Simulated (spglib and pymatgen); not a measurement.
# La(AgGe)2 in I4/mmm

Space group I4/mmm (No. 139); a = b = 4.367 Å, c = 10.968 Å, α = β = γ = 90.00°

| atom | site | symmetry | x | y | z |
|---|---|---|---|---|---|
| La | 2a | 4/mmm | 0.0000 | 0.0000 | 0.0000 |
| Ag | 4d | -4m2 | 0.0000 | 0.5000 | 0.2500 |
| Ge | 4e | 4mm | 0.0000 | 0.0000 | 0.3881 |

Problem. List all atoms of the conventional cell.

Solution. 10 atoms, in fractional coordinates:

```tsv
atom	x	y	z
La	0.0000	0.0000	0.0000
La	0.5000	0.5000	0.5000
Ag	0.0000	0.5000	0.2500
Ag	0.0000	0.5000	0.7500
Ag	0.5000	0.0000	0.2500
Ag	0.5000	0.0000	0.7500
Ge	0.0000	0.0000	0.3881
Ge	0.0000	0.0000	0.6119
Ge	0.5000	0.5000	0.1119
Ge	0.5000	0.5000	0.8881
```

The structure is the DFT-relaxed one (GGA, GGA+U or r2SCAN) of Materials Project entry mp-1207066. Analysis: spglib and pymatgen, 0.01 Å.
